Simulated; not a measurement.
# MnS: relaxation

Input:

```yaml
crystal:
  lattice:
    - [2.60432521, 2.60432521, 0.0]
    - [-2.60432521, 2.60432521, 0.0]
    - [0.0, 0.0, 5.20865042]
  atoms:
    - { symbol: Mn, position: [0.0, 0.0, 0.0], spin: 4.5 }
    - { symbol: Mn, position: [0.5, 0.5, 0.5], spin: -4.5 }
    - { symbol: S, position: [0.0, 0.0, 0.5] }
    - { symbol: S, position: [0.5, 0.5, 0.0] }
kpoints:
  mp_grid: { grid: [6, 6, 5], shift: [0, 0, 0] }
magnetization:
  spin_polarized: true
scf:
  occupations: { method: fermi_dirac }
  lower_state_search: "off"
hamiltonian:
  pseudopotentials: { kind: paw }
  xc: r2scan
  hubbard:
    sites: [{ species: Mn, l: d, u_eff: 2.7 }]
    projectors: all-electron-ortho-atomic
basis:
  ecutwfc: 500
  fft_grid_basis: typed
relax:
  max_steps: 40
  cell: { p_target: 0.0 }
  f_tol: 0.03
output:
  forces: true
  stress: true
  eigenvalues: true
  bader: true
  populations: true
  elf: true
  write_potential: true
  volumetric_format: npy
  dos:
    e_range: [-12, 8]
    de: 0.05
    projected: { site_lists: { Mn: [Mn], S: [S] } }
checkpoint:
  read: saved_state
```

The command:

```bash
dft run input.yaml --threads 2 --pin off --max-ram 4096MiB --backend cpu --events-out ev --progress --plain --runs-dir out
```

Origin of the cell: a known structure type with other elements, at an estimated volume, so it need not be a known compound.

The smearing width isn't typed, so it takes its default of 0.1 eV.

The saved state is a converged single point of the same cell, with its larger moments on Mn1 up, Mn2 down.

Steps («new basis» is an SCF on plane waves selected anew at the same cell):

```json
{"step": "1", "ΔF (meV/atom)": "0.0", "max force component (eV/Å)": "0.000", "P (GPa)": "2.99", "volume (Å³)": "70.66", "SCF iterations": "7", "step was": "accepted"}
{"step": "2", "ΔF (meV/atom)": "-5.1", "max force component (eV/Å)": "0.000", "P (GPa)": "-0.08", "volume (Å³)": "73.13", "SCF iterations": "8", "step was": "accepted"}
{"step": "3", "ΔF (meV/atom)": "-5.1", "max force component (eV/Å)": "0.000", "P (GPa)": "0.00", "volume (Å³)": "73.06", "SCF iterations": "5", "step was": "accepted"}
{"step": "4", "ΔF (meV/atom)": "-5.5", "max force component (eV/Å)": "0.000", "P (GPa)": "0.01", "volume (Å³)": "73.06", "SCF iterations": "9", "step was": "new basis"}
```

Before:

Space group Fm-3m (No. 225); the run's cell has a = 3.683 Å, b = 3.683 Å, c = 5.209 Å, α = 90.00°, β = 90.00°, γ = 90.00°. Shortest distances: Mn–S 2.60 Å.

After:

Space group Fm-3m (No. 225); the run's cell has a = 3.724 Å, b = 3.724 Å, c = 5.268 Å, α = 90.00°, β = 90.00°, γ = 90.00°. Shortest distances: Mn–S 2.63 Å.

```xyz
4
Lattice="2.6334 2.6334 0.0000 -2.6334 2.6334 0.0000 0.0000 0.0000 5.2676" Properties=species:S:1:pos:R:3 pbc="T T T"
Mn    0.0000    0.0000    0.0000
Mn    0.0000    2.6334    2.6338
S     0.0000    0.0000    2.6338
S     0.0000    2.6334    0.0000
```

| Item | Value |
| --- | --- |
| Free energy lowered by | 5.5 meV/atom |
| Volume change | 3.40 % |
| Final pressure | 0.01 GPa |
| Relaxation steps listed | 4 |
| Gap on the mesh | 1.38 eV |
| Site moments at the end (small spheres, which read low) | Mn1 +4.5, Mn2 -4.5 μB |
| Total moment | 0.00 μB |

Caveats: the magnetic state was chosen at the start cell and may not be the lowest after relaxing; the relaxation held the start's symmetry, so the end may be a saddle point.

It ran for 110 s on 2 threads of Arm Neoverse N1 (shared host), peak memory 0.69 GiB, from a saved density.
